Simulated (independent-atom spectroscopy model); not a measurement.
**Mn₂Tl₂O₇: electron backscattering and penetration**

Material: Mn₂Tl₂O₇, density 8.607 g/cm³ (from a DFT-relaxed cell). Monte Carlo simulation with 6000 electron tracks, free-atom Dirac elastic cross sections and the Joy-Luo stopping power; no straggling, secondaries or channelling.

Input settings:

```yaml
task: "sem"
elements: ["Mn", "Tl", "O"]
counts: [2, 2, 7]
density: 8.607   # g/cm^3
beam_energy: [3, 5, 7]   # keV
tilt: 45   # deg
```

Beam tilt 45° from the normal.

```csv
beam (keV),backscatter coefficient,mean exit energy / beam energy,depth holding 99 % of tracks (nm),median deposition depth (nm),radius holding 90 % of exits (nm)
3,0.43,0.72,59,15,33
5,0.43,0.73,120,32,70
7,0.45,0.74,210,55,120
```

Run: 0.41 s of CPU time on 1 thread of Intel(R) Xeon(R) Processor @ 2.60GHz (shared host), peak memory 0.87 GiB.
